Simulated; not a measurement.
Polymorphs of Te, each relaxed with plane-wave PAW PBEsol:

A: diamond (Fd-3m)
a = 7.0565 Å, b = 7.0565 Å, c = 7.0565 Å, α = 90.00°, β = 90.00°, γ = 90.00°

```json
[
 {"atom": "Te", "site": "8b", "symmetry": "-43m", "x": "0.5000", "y": "0.5000", "z": "0.5000"}
]
```

B: simple cubic (Pm-3m)
a = b = c = 3.150 Å, α = β = γ = 90.00°

| atom | site | symmetry | x | y | z |
|---|---|---|---|---|---|
| Te | 1a | m-3m | 0.0000 | 0.0000 | 0.0000 |

### Question
Rank these by energy per atom at 0 K (lowest first), as PBEsol gives it.

### Answer
B (+0 meV/atom), A (+483 meV/atom)

Typed or built starts, not in the databases checked: A; B. Not the usual ambient phase: A; B. All cells were relaxed under the symmetry of their starts (and spin orders); stability against distortions was not tested throughout. Spin–orbit coupling is left out wherever it is not named.

Energies hold the estimated change up to a 700 eV cutoff; steps of a few meV lie near the error of the meshes.

Potentials: the earlier of the program's two PAW sets. The files were generated under PBE; for other functionals the program regenerates the frozen cores, and for LDA and PBEsol the local potential too.
